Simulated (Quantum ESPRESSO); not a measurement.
```
LiH2IO
1.0
    6.43450     0.00000     0.00000
    0.00000     4.39710     0.00000
    0.00000     0.00000     5.62025
Li H I O
2 4 2 2
Direct
  0.50000   0.50000   0.00000
  0.00000   0.50000   0.00000
  0.75000   0.67550   0.35283
  0.25000   0.32450   0.64717
  0.75000   0.32450   0.35283
  0.25000   0.67550   0.64717
  0.75000   0.00000   0.74545
  0.25000   0.00000   0.25455
  0.75000   0.50000   0.24296
  0.25000   0.50000   0.75704
```
Geometry: a computed entry of the Materials Project; it was not checked against measured cells. It is LiH2IO in Pmma; whether this form has been observed was not checked. Stability against distortions was not tested.

A lattice sum over point charges, one formal value an element (Li +1, H +1, I -1, O -2), with no Sternheimer factor, costs far less than a self-consistent run. Taken along the main axis of each site's self-consistent tensor, it gives:

```
site                  V along that axis, point charges (a.u.)
--------------------  ---------------------------------------
Li (atoms 1, 2)                                        -0.057
H (atoms 3, 4, 5, 6)                                   -0.576
I (atoms 7, 8)                                         -0.007
O (atoms 9, 10)                                        -0.283
```

Q: How do the values of a PBE PAW density (pw.x of a modified build of Quantum ESPRESSO, JTH datasets) with the all-electron reconstruction of Petrilli and co-workers compare?

A: 
| site | Vzz, PAW (a.u.) | PAW over point charges |
|---|---|---|
| Li | -0.023 | 0.4 |
| H | 0.363 | -0.6 |
| I | -0.879 | 120 |
| O | -1.417 | 5.0 |
Along that axis the sign differs on H.  Cores are frozen. Against all-electron runs on small test molecules, this scheme's |Vzz| missed by +6 % on Li, −3 to +1 % on H, −2 to +6 % on O. I had no test against all-electron runs. Spin–orbit coupling is left out, a limit on I.
